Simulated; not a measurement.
Total density of states per atom from the unnamed program at the r²SCAN level (PAW), in 0.25 eV bins, energy from the Fermi level:

(E (eV), states/eV/atom): (-7.85, 0.00); (-7.60, 0.00); (-7.35, 0.00); (-7.10, 0.00); (-6.85, 0.09); (-6.60, 0.31); (-6.35, 0.41); (-6.10, 0.42); (-5.85, 0.43); (-5.60, 0.46); (-5.35, 0.33); (-5.10, 0.36); (-4.85, 0.47); (-4.60, 0.44); (-4.35, 0.48); (-4.10, 0.79); (-3.85, 1.04); (-3.60, 1.19); (-3.35, 0.80); (-3.10, 1.81); (-2.85, 2.33); (-2.60, 1.15); (-2.35, 1.41); (-2.10, 3.50); (-1.85, 1.52); (-1.60, 1.90); (-1.35, 1.37); (-1.10, 0.79); (-0.85, 0.61); (-0.60, 0.55); (-0.35, 0.59); (-0.10, 0.48); (0.15, 0.45); (0.40, 0.54); (0.65, 0.41); (0.90, 0.30); (1.15, 0.41); (1.40, 0.49); (1.65, 0.42); (1.90, 0.39); (2.15, 0.34); (2.40, 0.35); (2.65, 0.41); (2.90, 0.37); (3.15, 0.34); (3.40, 0.35); (3.65, 0.28); (3.90, 0.22); (4.15, 0.25); (4.40, 0.28); (4.65, 0.33)

Task: Which compound is it?
(A) NiSb, NiAs type
(B) Sb2Au, fluorite or antifluorite type
(C) GaSb, nearly rock salt
(D) BiPt, NiAs type

Result: A, NiSb, NiAs type. Within 0.5 eV of the Fermi level: Ni 3d 52 %, Sb 5p 35 %, Sb 5s 8 %. Projections are on Löwdin-orthogonalised atomic valence shells; empty p or d shells of many metals are not among them.

Space group P6_3/mmc (NiAs type). The r²SCAN relaxation kept the symmetry of its start. No spin polarisation was allowed. Spin–orbit coupling is left out wherever it is not named.

Potentials: the later of the program's two PAW sets.
